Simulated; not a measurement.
An input:

```yaml
crystal:
  lattice:
    - [4.2624829902, 0.0, 0.0]
    - [-2.1312414951, 3.6914185528, 0.0]
    - [0.0, 0.0, 2.3053997611]
  atoms:
    - { symbol: Cr, position: [1.0, 1.0, 0.0], spin: 1.5 }
    - { symbol: Cr, position: [0.3333333333, 0.6666666667, 0.5], spin: 1.5 }
    - { symbol: Cr, position: [0.6666666667, 0.3333333333, 0.5], spin: 1.5 }
hamiltonian:
  xc: rpbe
  pseudopotentials:
    kind: paw
    paw:
      Cr: "pseudopotentials/Cr.paw"
basis:
  ecutwfc: 420
  fft_grid_basis: typed
kpoints:
  mp_grid: { grid: [11, 11, 18], shift: [0, 0, 0] }
magnetization:
  spin_polarized: true
scf:
  occupations: { method: fermi_dirac, width: 0.05 }
```

Terminal output

```
Engine: dft, aarch64-unknown-linux-gnu
Pseudopotentials: kind: paw
Pseudopotential: Cr, paw, valence charge 14, recommended cutoff 420 eV (normal) 
Functional definition: RPBE
  parameter kappa = 0.804
  parameter beta = 0.06672455060314922
  exchange = rpbe_x(kappa = kappa, mu = beta*pi^2/3)
  correlation = pbe_c(beta = beta)
Crystal: 3 atoms, lattice volume = 36.275 Å³
Basis set: ecut = 420 eV, 685 PW (Γ)
Bands: 28, of which v1, the nominal top of the filled ones, is band 21 counted from 1 (20 counted from 0)
Symmetry: 24 space group operations
Space group: P6/mmm (ITA 191), of the structure as read, at distance tolerance 3.3e-5 Å
Magnetic group: BNS 191.233 (UNI 1463), of the structure as read, at distance tolerance 3.3e-5 Å
k-points: 160 of 2178
Non-local potential: Cr, projectors of the file, l = 0: 3, l = 1: 2, l = 2: 3, l = 3: 1
PAW form: soft (Blöchl's): semilocal exchange-correlation on the pseudo side does not see the compensation charge
PAW frozen core: Cr, regenerated for the run's functional, and the local potential with it (the file was generated under x = pbe(κ = 0.804, μ = 0.2195149727645171), c = pbe(β = 0.06672455060314922))
PAW one-centre angular grid: Cr, 590 points (default); XC on 64 Gauss nodes
Initial density: superposition of atomic densities (chi_scale 0.1, normalization cell)
Starting moments: Σ|m| = 4.5 μB on 3 of 3 sites
Initial wavefunctions: pseudopotential atomic-orbital guess
Functional: x = rpbe, c = pbe(β = 0.06672455060314922)
SCF iter   1: F=—  HF=-10152.258148 eV  |F-HF|=—  |Δ(HF+E_count)|=         —  Δρ=1.91e-1 (↑1.91e-1 ↓6.16e-2)  dr2=1.47e1  dr2_m=2.68e0  M=1.097 μB ∫|m|=1.098 μB  β_m=0.30  ethr=3.10e-3  ⟨swp⟩=3.3  Hψ=28144  notcnv=0
Mixer restart at iter 1: flushing history
SCF iter   2: F=—  HF=-10147.441162 eV  |F-HF|=—  |Δ(HF+E_count)|=    4.82e0  Δρ=1.13e-1 (↑1.13e-1 ↓4.11e-2)  dr2=4.48e0  dr2_m=1.26e0  M=1.089 μB ∫|m|=1.090 μB  β_m=0.49  ethr=3.10e-3  ⟨swp⟩=2.0  Hψ=19303  notcnv=0  defer=241
SCF iter   3: F=—  HF=-10145.634586 eV  |F-HF|=—  |Δ(HF+E_count)|=    1.81e0  Δρ=2.46e-2 (↑2.46e-2 ↓2.29e-2)  dr2=8.70e-2  dr2_m=1.48e-1  M=0.878 μB ∫|m|=0.882 μB  β_m=0.70  ethr=3.10e-3  ⟨swp⟩=2.4  Hψ=17165  notcnv=0  defer=236
SCF iter   4: F=—  HF=-10145.669807 eV  |F-HF|=—  |Δ(HF+E_count)|=   3.52e-2  Δρ=6.56e-3 (↑6.56e-3 ↓5.70e-3)  dr2=7.31e-3  dr2_m=1.10e-2  M=0.574 μB ∫|m|=0.582 μB  β_m=0.85  ethr=2.07e-4  ⟨swp⟩=2.8  Hψ=19900  notcnv=0  defer=86
SCF iter   5: F=—  HF=-10145.676373 eV  |F-HF|=—  |Δ(HF+E_count)|=   6.57e-3  Δρ=1.43e-2 (↑1.43e-2 ↓1.28e-2)  dr2=3.27e-1  dr2_m=6.44e-3  M=0.380 μB ∫|m|=0.393 μB  β_m=0.85  ethr=1.74e-5  ⟨swp⟩=3.4  Hψ=21040  notcnv=0  defer=86
...
SCF iter  22: F=—  HF=-10145.670631 eV  |F-HF|=—  |Δ(HF+E_count)|=   6.15e-6  Δρ=2.44e-4 (↑2.44e-4 ↓1.95e-4)  dr2=1.08e-4  dr2_m=5.10e-7  M=0.223 μB ∫|m|=0.236 μB  β_m=0.57  ethr=1.33e-8  ⟨swp⟩=2.0  Hψ=12086  notcnv=0  recentre
SCF iter  23: F=—  HF=-10145.670626 eV  |F-HF|=—  |Δ(HF+E_count)|=   4.80e-6  Δρ=4.71e-5 (↑1.59e-5 ↓4.71e-5)  dr2=1.17e-6  dr2_m=2.32e-7  M=0.219 μB ∫|m|=0.233 μB  β_m=0.78  ethr=1.33e-8  ⟨swp⟩=2.0  Hψ=12026  notcnv=0
SCF iter  24: F=—  HF=-10145.670627 eV  |F-HF|=—  |Δ(HF+E_count)|=   2.04e-7  Δρ=2.55e-5 (↑1.80e-5 ↓2.55e-5)  dr2=7.96e-8  dr2_m=1.51e-7  M=0.217 μB ∫|m|=0.232 μB  β_m=0.89  ethr=2.38e-10  ⟨swp⟩=1.1  Hψ=21576  notcnv=0
SCF iter  25: F=—  HF=-10145.670627 eV  |F-HF|=—  |Δ(HF+E_count)|=   2.26e-7  Δρ=2.89e-5 (↑1.19e-5 ↓2.89e-5)  dr2=1.65e-7  dr2_m=1.30e-7  M=0.219 μB ∫|m|=0.234 μB  β_m=0.95  ethr=1.89e-10  ⟨swp⟩=2.3  Hψ=17299  notcnv=0
iter 26 did not close the SCF: its close was put off for a magnetic moment that had not settled (scf_convergence_deferred on its scf_iter line)
SCF iter  26: F=-10145.670627 eV  HF=-10145.670627 eV  |F-HF|=2.06e-8  |Δ(HF+E_count)|=   4.64e-7  Δρ=1.78e-5 (↑1.78e-5 ↓1.24e-5)  dr2=5.53e-8  dr2_m=5.44e-8  M=0.222 μB ∫|m|=0.239 μB  β_m=0.97  ethr=1.89e-10  ⟨swp⟩=1.0  Hψ=26434  notcnv=0
SCF iter  27: F=—  HF=-10145.670628 eV  |F-HF|=—  |Δ(HF+E_count)|=   1.82e-7  Δρ=1.62e-5 (↑1.06e-5 ↓1.62e-5)  dr2=1.98e-7  dr2_m=1.56e-8  M=0.223 μB ∫|m|=0.241 μB  β_m=0.84  ethr=1.32e-10  ⟨swp⟩=2.2  Hψ=16120  notcnv=0
iter 28 did not close the SCF: its close was put off for a magnetic moment that had not settled (scf_convergence_deferred on its scf_iter line)
SCF iter  28: F=-10145.670628 eV  HF=-10145.670628 eV  |F-HF|=8.02e-10  |Δ(HF+E_count)|=   5.84e-8  Δρ=4.64e-6 (↑2.46e-6 ↓4.64e-6)  dr2=5.08e-9  dr2_m=2.89e-9  M=0.225 μB ∫|m|=0.243 μB  β_m=0.87  ethr=1.32e-10  ⟨swp⟩=1.0  Hψ=25805  notcnv=0
iter 29 did not close the SCF: its close was put off for a magnetic moment that had not settled (scf_convergence_deferred on its scf_iter line)
SCF iter  29: F=-10145.670628 eV  HF=-10145.670628 eV  |F-HF|=7.89e-10  |Δ(HF+E_count)|=   1.57e-8  Δρ=1.26e-6 (↑1.26e-6 ↓1.00e-6)  dr2=9.28e-10  dr2_m=1.00e-10  M=0.226 μB ∫|m|=0.245 μB  β_m=0.77  ethr=1.21e-11  ⟨swp⟩=1.0  Hψ=26678  notcnv=0
iter 30 did not close the SCF: its close was put off for a magnetic moment that had not settled (scf_convergence_deferred on its scf_iter line)
SCF iter  30: F=-10145.670628 eV  HF=-10145.670628 eV  |F-HF|=1.68e-8  |Δ(HF+E_count)|=  7.19e-10  Δρ=3.05e-6 (↑2.57e-6 ↓3.05e-6)  dr2=1.75e-8  dr2_m=6.78e-11  M=0.226 μB ∫|m|=0.245 μB  β_m=0.51  ethr=2.21e-12  ⟨swp⟩=1.0  Hψ=26124  notcnv=0  recentre
SCF iter  31: F=-10145.670628 eV  HF=-10145.670628 eV  |F-HF|=4.38e-9  |Δ(HF+E_count)|=  2.78e-10  Δρ=1.54e-6 (↑1.41e-6 ↓1.54e-6)  dr2=4.53e-9  dr2_m=1.88e-11  M=0.226 μB ∫|m|=0.245 μB  ethr=2.21e-12  ⟨swp⟩=1.0  Hψ=24340  notcnv=0
SCF 2 converged in 31 iterations: F = -10145.670628 eV  dr2 = 4.53e-9
at 2 of the mixer's solves, the last at iteration 10, it left a direction of its history that read negative out of its fit and stepped the other way along it
SCF converged after 17 iterations
Magnetization: 0.2266 μB (21.1133 up, 20.8867 down)
Absolute magnetization: 0.2469 μB (∫|ρ↑−ρ↓|, with the PAW one-centre terms)
Spin contamination: 0.0077 ħ² per cell (⟨S²⟩ above its minimum at these occupations)
Per-site moments (μB) at R_I (Å): [(-0.0021850857753116567, 0.95097740145375), (0.1018239402167477, 0.95097740145375), (0.10182394021674768, 0.95097740145375)]
Free energy (F): -10145.670628 eV
Harris-Foulkes:  -10145.670628 eV  (|F-HF|=4.78e-10)
Internal energy: -10145.624617 eV  (E = F + TS)
E sigma→0 (E₀):  -10145.647622 eV
Entropy (-TS):   -0.046010 eV (-15.337 meV/atom)
Fermi energy:    18.483574 eV
--- Per-component energies (eV) ---
  E_band       = -467.214075
  E_kinetic    = 1029.546353
  E_local      = -3682.202051  (includes V_loc(G=0)·N_el)
  E_nonlocal   = 234.483279
  E_hartree    = 1602.317216
  E_xc         = -419.858416
  E_vxc        = -534.828561  (∫ρ·V_xc dr)
  E_paw        = -3599.215975  (= ΣΔE_a)
  E_vpaw       = -718.848675  (= ΣTr[D̂ρ^β])
  E_aug_tail   = 0.001230  (compensation charges beyond the density's cutoff)
  E_ewald      = -5310.543924
  E_core_change = -0.152329  (= ΣΔE_core)
  E_smearing   = -0.046010  (= −TS)
  E_closure    = 0.000000  (closes the sum)
  Σ components = -10145.670628   (vs F -10145.670628, Δ=0.00e0)
```

Timing: the run behind this (3 atoms in its input) took 51 s of wall time on 2 threads of Arm Neoverse V1. The host was shared, so the time is rough. The program was a development build.
